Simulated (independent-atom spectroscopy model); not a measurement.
Angle-resolved photoemission from 0.38 nm MoS₂ on GaAs

Model calculation of the angle-resolved photoelectron peak ratio of a uniform film on a substrate, with effective attenuation lengths from TPP-2M inelastic mean free paths (nominal band gaps) corrected for elastic scattering by the single-scattering albedo, Dirac-Hartree-Slater cross sections, magic-angle geometry in the dipole approximation. Angles are from the surface normal. Film MoS₂ (4.57 g/cm³) on GaAs (5.32 g/cm³), photon energy 1486.7 eV, peaks Mo 3p3/2 (film) and Ga 2p3/2 (substrate).

Attenuation lengths: 1.84 nm for the film peak in the film, 0.775 nm for the substrate peak in the film and 0.826 nm in the substrate.

The ratio is R = R∞·[1 − exp(−d/(L_f cos θ))]/exp(−d/(L_s cos θ)), with L_f and L_s the first two lengths and R∞ = 0.4873 the ratio of the bulk signals, which holds the third.

```
emission angle (°)  film/substrate ratio
                 0                 0.148
                10                 0.152
                20                 0.162
                30                 0.182
                40                 0.218
                45                 0.247
                50                 0.287
                55                 0.346
```
